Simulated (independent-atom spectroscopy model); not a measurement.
Calculated thin-foil intensities (RBEB ionisation, xraylib yields and rates) for an ideal detector. Only a fixed set of main lines is modelled (Kα, Kβ; from Sc Lℓ, Lη, Lα, Lβ1-4,6,15, Lγ1-3; from Gd Mα and Mβ, which are rough), and Siegbahn partners within 80 eV are merged at their weighted mean. Lines under 0.5 % are left out. Conditions: 120 keV beam, spectrum up to 40 keV.

Problem. Which composition gives this spectrum?

```
energy (keV)  relative intensity
       0.525               100.0
       1.582                 1.3
       1.806                33.1
       1.872                14.2
       1.943                 2.0
       3.188                 1.2
       3.604                32.6
       3.844                14.2
       3.915                 5.4
       4.101                 4.1
       4.349                 1.8
       4.453                 1.1
       4.600                 1.1
       5.031                28.4
       5.177                 1.2
       5.489                12.5
       5.497                 1.9
       5.593                 2.8
       5.843                28.3
       5.851                 4.7
       6.327                 2.1
       6.438                 1.9
       6.457                12.5
       6.571                 2.7
       6.610                 1.1
       6.844                 4.7
       7.484                 2.2
       7.784                 1.1
      14.142                16.7
      15.832                 2.6
      26.111                 2.2
      26.359                 4.2
      29.710                 1.2
      35.550                 1.2
      36.026                 2.2
```

In this model the signal per atom, relative to the largest, is 0.504 for the peak at 0.525, 1.00 for the peak at 1.806, 0.986 for the peak at 3.604, 0.859 for the peak at 5.031, 0.857 for the peak at 5.843.

A. Sr₂Pr₃Eu₃SbO₆
B. Sr₂Pr₃EuSbO₈
C. Sr₂Pr₃Eu₂Sb₂O₄
D. SrPrEuSbO₆

Solution. D. Assignments: 0.525 O Kα1,2, 1.582 Sr Lℓ, 1.806 Sr Lα1,2, 1.872 Sr Lβ1, 1.943 Sr Lβ3,4, 3.188 Sb Lℓ, 3.604 Sb Lα1,2, 3.844 Sb Lβ1, 3.915 Sb Lβ3,4, 4.101 Sb Lβ2,15, 4.349 Sb Lγ1, 4.453 Pr Lℓ, 4.600 Sb Lγ2,3, 5.031 Pr Lα1,2, 5.177 Eu Lℓ, 5.489 Pr Lβ1, 5.497 Pr Lβ4, 5.593 Pr Lβ3, 5.843 Eu Lα1,2, 5.851 Pr Lβ2,15, 6.327 Pr Lγ1, 6.438 Eu Lβ4, 6.457 Eu Lβ1, 6.571 Eu Lβ3, 6.610 Pr Lγ2,3, 6.844 Eu Lβ2,15, 7.484 Eu Lγ1, 7.784 Eu Lγ2,3, 14.142 Sr Kα1,2, 15.832 Sr Kβ1,3, 26.111 Sb Kα2, 26.359 Sb Kα1, 29.710 Sb Kβ1,3, 35.550 Pr Kα2, 36.026 Pr Kα1. Intensity over signal per atom gives O 100.0/0.504 ≈ 200, Sr 33.1/1.00 ≈ 33, Sb 32.6/0.986 ≈ 33, Pr 28.4/0.859 ≈ 33, Eu 28.3/0.857 ≈ 33, in the ratio 6 : 1 : 1 : 1 : 1.
